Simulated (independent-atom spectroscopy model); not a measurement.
Photoelectron survey of Rb₂MgF₄

Material: Rb₂MgF₄, density 3.999 g/cm³ (from a DFT-relaxed cell). Simulated without chemical shifts from Dirac-Slater cross sections, dipole angular factors and TPP-2M paths; analyser transmission is flat. The TPP-2M gap parameter is set to 0, which shortens the paths if the solid is an insulator. At this photon energy non-dipole terms are ignored and TPP-2M is extrapolated. Listed are full shells bound by more than 14 eV, with kinetic energy above 150 eV and area above 1 % of the strongest (a doublet is listed only if both partners pass the cuts on binding and kinetic energy, and then whole if its stronger partner passes 1 %); Auger lines and the 2s levels of N, O and F are left out, and shallow levels are bands in real solids.

Conditions: photon energy 5414.7 eV, 54.7° between source and analyser.

Peaks as binding energy (eV) (assignment, relative intensity): 15.3 (Rb 4p3/2, 1.9), 16.3 (Rb 4p1/2, 1.1), 30.5 (Rb 4s, 2.3), 88.6 (Mg 2s, 1.2), 112.0 (Rb 3d5/2, 2.9), 113.0 (Rb 3d3/2, 2.0), 239.1 (Rb 3p3/2, 18.1), 248.7 (Rb 3p1/2, 9.9), 326.7 (Rb 3s, 16.5), 685.4 (F 1s, 23.8), 1303.0 (Mg 1s, 16.6), 1804.0 (Rb 2p3/2, 100.0), 1864.0 (Rb 2p1/2, 54.1), 2065.0 (Rb 2s, 68.2).

Task: How do the shares of the listed intensity compare with the atomic fractions?

Result: Rb: 86.9 % of the intensity, 28.6 % of the atoms; F: 7.5 % of the intensity, 57.1 % of the atoms; Mg: 5.6 % of the intensity, 14.3 % of the atoms. Subshell cross sections and mean free paths differ from peak to peak.
